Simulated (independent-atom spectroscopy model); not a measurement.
Calculated: angle-resolved photoelectron peak ratio of a uniform film on a substrate, with effective attenuation lengths from TPP-2M inelastic mean free paths (nominal band gaps) corrected for elastic scattering by the single-scattering albedo, Dirac-Hartree-Slater cross sections, magic-angle geometry in the dipole approximation. Angles are from the surface normal. Film Si (2.07 g/cm³) on InP (4.81 g/cm³), photon energy 1253.6 eV, peaks Si 2s (film) and In 3d5/2 (substrate).

Attenuation lengths: 2.42 nm for the film peak in the film, 1.86 nm for the substrate peak in the film and 1.61 nm in the substrate.

Question: The model is R = R∞·[1 − exp(−d/(L_f cos θ))]/exp(−d/(L_s cos θ)), with L_f and L_s the lengths of the film and substrate peaks in the film, and R∞ = 0.2226 the ratio of the two bulk signals. How thick is the film?

```
emission angle (°)  film/substrate ratio
                 0                  4.31
                10                  4.53
                20                  5.32
                30                  7.14
                40                  11.6
                45                  16.3
                50                  25.4
                55                  45.6
```

Answer: d = 5.7 nm. At normal emission 1 − exp(−d/L_f) = 0.905 and exp(−d/L_s) = 0.0468, which gives R ≈ 4.31.
